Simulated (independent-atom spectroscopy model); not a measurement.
Calculated thin-foil intensities (RBEB ionisation, xraylib yields and rates) for an ideal detector. Only a fixed set of main lines is modelled (Kα, Kβ; from Sc Lℓ, Lη, Lα, Lβ1-4,6,15, Lγ1-3; from Gd Mα and Mβ, which are rough), and Siegbahn partners within 80 eV are merged at their weighted mean. Lines under 0.5 % are left out. Conditions: 100 keV beam, spectrum up to 40 keV.

Question: Which composition gives this spectrum?

| energy (keV) | relative intensity |
| --- | --- |
| 1.522 | 51.2 |
| 1.570 | 13.2 |
| 1.837 | 100.0 |
| 1.901 | 30.9 |
| 6.545 | 1.2 |
| 7.411 | 27.0 |
| 7.604 | 1.6 |
| 8.313 | 2.2 |
| 8.402 | 11.1 |
| 8.537 | 2.9 |
| 8.646 | 34.7 |
| 8.757 | 4.6 |
| 9.780 | 2.0 |
| 9.845 | 2.1 |
| 10.010 | 14.5 |
| 10.121 | 1.2 |
| 10.159 | 2.6 |
| 10.274 | 6.2 |
| 11.685 | 2.7 |
| 12.050 | 1.2 |

In this model the signal per atom, relative to the largest, is 1.00 for the peak at 1.522, 0.977 for the peak at 1.837.

A. Yb₃Re
B. YbRe₂
C. Yb₂Re
D. Yb₂Re₃

Answer: B. Assignments: 1.522 Yb Mα1,2, 1.570 Yb Mβ, 1.837 Re Mα1,2, 1.901 Re Mβ, 6.545 Yb Lℓ, 7.411 Yb Lα1,2, 7.604 Re Lℓ, 8.313 Yb Lβ4, 8.402 Yb Lβ1, 8.537 Yb Lβ3, 8.646 Re Lα1,2, 8.757 Yb Lβ2,15, 9.780 Yb Lγ1, 9.845 Re Lβ4, 10.010 Re Lβ1, 10.121 Yb Lγ2,3, 10.159 Re Lβ3, 10.274 Re Lβ2,15, 11.685 Re Lγ1, 12.050 Re Lγ2,3. Intensity over signal per atom gives Yb 51.2/1.00 ≈ 51, Re 100.0/0.977 ≈ 100, in the ratio 1 : 2.
